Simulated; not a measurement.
**Is this Sn₂PbSe₃ structure a true minimum?**

The structure comes from a generated guess, relaxed at this level; another structure or a mixture of phases may lie lower.

All numbers below come from an electronic-structure code, DFT PBE, scalar-relativistic, plane waves, PAW. Plane waves to 420 eV, a k mesh through Γ of 4×10×10 on the computed 12-atom cell and Gaussian smearing (0.02 eV); no spin polarisation.

The cell below (12 atoms, space group Amm2 (No. 38)) is relaxed within its symmetry.

```
CELL_PARAMETERS angstrom
13.07811 0.00000 0.00000
0.00000 2.15473 6.06599
0.00000 -2.15473 6.06599
ATOMIC_POSITIONS crystal
Sn 0.50000 0.62902 0.62902
Sn 0.66510 0.36844 0.36844
Sn 0.00000 0.36691 0.36691
Sn 0.33490 0.36844 0.36844
Pb 0.83127 0.62655 0.62655
Pb 0.16873 0.62655 0.62655
Se 0.83253 0.86310 0.86310
Se 0.16747 0.86310 0.86310
Se 0.50000 0.85543 0.85543
Se 0.66193 0.14443 0.14443
Se 0.00000 0.14357 0.14357
Se 0.33807 0.14443 0.14443
```

For the test it was strained at random (σ = 1.5 % a component), the atoms were moved at random (σ = 0.10 Å), and all was relaxed again on a coarse 4×4×1 mesh (in the run’s order of axes) with 0.10 eV smearing, with no symmetry imposed.

No dispersion correction is applied, so the spacing and binding between layers, chains or molecules are poorly described. These runs have no spin–orbit coupling, which can matter for Pb.

Problem. Is the structure stable against such a distortion?

Solution. It doesn't return. The energy falls by 33 meV/atom on that mesh, the volume changes by 0.8 %, and the end has space group Pm (No. 6) at a loose tolerance. Relaxed again on an 8×4×6 mesh with 0.01 eV smearing, the new structure lies 20 meV/atom below the first (mesh in the axes of the run's cell; the cell below is made exact in the group named). Space group Pm (No. 6), monoclinic, a = 4.354 Å, b = 12.961 Å, c = 6.155 Å, β = 90.6°. Sn on a site of symmetry m has 6 Se at 2.95–3.21 Å; around Sn on a site of symmetry 1 lie 3 Se at 2.89–2.94 Å and 3 Se at 3.20–3.27 Å; Pb is surrounded by 6 Se at 3.03–3.14 Å; Se on a site of symmetry 1 has 2 Sn at 2.94 Å, 2 Pb at 3.03–3.13 Å and 2 Sn at 3.21–3.22 Å; 4 more sites not described.

```
CELL_PARAMETERS angstrom
4.35427 0.00000 0.00000
0.00000 12.96054 0.00000
-0.06789 0.00000 6.15425
ATOMIC_POSITIONS crystal
Sn 0.76044 0.50000 0.24057
Sn 0.27155 0.33444 0.73596
Sn 0.26994 0.00000 0.73496
Sn 0.27155 0.66556 0.73596
Pb 0.75774 0.16847 0.24370
Pb 0.75774 0.83153 0.24370
Se 0.72530 0.16706 0.75191
Se 0.72530 0.83294 0.75191
Se 0.72941 0.50000 0.76114
Se 0.24340 0.33827 0.26659
Se 0.24426 0.00000 0.26802
Se 0.24340 0.66173 0.26659
```

Wall time of the runs with 12 atoms in the input, where recorded: PBE single point, 5 s; PBE cell relaxation (3 runs), 3.3 to 5.9 min each. They ran on 4 threads of Intel Xeon 6975P-C (Granite Rapids). Launch command: `dft run input.yaml --threads 4 --pin off --max-ram 8192MiB --backend cpu --events-out ev --progress --plain --runs-dir out`. Each time covers all that its run computed. The hosts were shared with other jobs. The program was a development build.
